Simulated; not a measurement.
## ZrP₂ and its competing phases

Method: DFT PBE, scalar-relativistic, plane waves, PAW. All cells share a 420 eV cutoff and Γ-centred k meshes spaced at most about 0.3 Å⁻¹ (about 0.25 or finer for metals, 2π included). No spin polarisation.

Energies over the elements count from the elements' standard structures at the same level, with no fitted energy shifts. The references include black phosphorus.

These are static total energies at zero pressure. The reference form of P is held partly by dispersion forces, which this level lacks.

The competitors are the elements and 4 reference phases of this chemical system (from databases or known types: Zr3P, Zr7P4, ZrP, ZrP2), relaxed at the same level; other known phases may be missing.

The candidate was reached from: VS2 type (P6_3/mmc).

```
Zr P
1.0
     3.65816    0.00000    0.00000
    -1.82908    3.16806    0.00000
     0.00000    0.00000   10.65409
Zr P
2 4
Cartesian
  0.0000 0.0000 0.0000
  0.0000 0.0000 5.3270
  0.0000 2.1120 9.0726
  0.0000 2.1120 6.9085
  1.8291 1.0560 1.5815
  1.8291 1.0560 3.7456
```

Task: Where does it stand against these competitors?

Result: Not the lowest form: another structure of the same formula lies lower. Its formation energy is -0.618 eV/atom. The lowest competing phase at this composition is this:

```json
{"phase": "ZrP2", "space group": "Pnma (No. 62)", "source": "Materials Project", "share of atoms": "1.0000", "ΔE_f (eV/atom)": "-1.018"}
```

The candidate lies 0.40 eV/atom above this phase. The candidate matches no cell in the subsets of the Crystallography Open Database and the Materials Project at hand. A phase this far over the hull is unlikely to be made. It holds P–P pairs (shortest 2.16 Å).
